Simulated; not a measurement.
Ba (nearly bcc (W type), Cmcm) under volume change, PBEsol in a plane-wave PAW code, shape and atoms relaxed at each volume.

```csv
V (Å³/atom),E − E(relaxed) (meV/atom),P (GPa)
52.951,15.3,0.99
54.697,___,___
56.443,1.6,0.29
58.188,0.0,0.00
59.934,___,___
61.680,5.6,-0.50
63.425,12.2,-0.71
```

Q: Some entries are withheld; supply them.

A: 
- 59.934, E − E(relaxed) (meV/atom): 1.5
- 59.934, P (GPa): -0.26
- 54.697, E − E(relaxed) (meV/atom): 6.5
- 54.697, P (GPa): 0.62

Q: What does a third-order Birch–Murnaghan fit give for V₀, B₀ and B′?

A: V₀ = 58.19 Å³/atom, B₀ = 9.3 GPa, B′ = 2.7.

The cell lies within 0.08 Å of space group Im-3m (bcc (W type)), so the lower symmetry may be a remainder of the relaxation. The cell was relaxed with PBEsol under the symmetry of its start; of distortions, only those at the zone centre were tested. Spin–orbit coupling is left out wherever it is not named.

Potentials: the later of the program's two PAW sets.
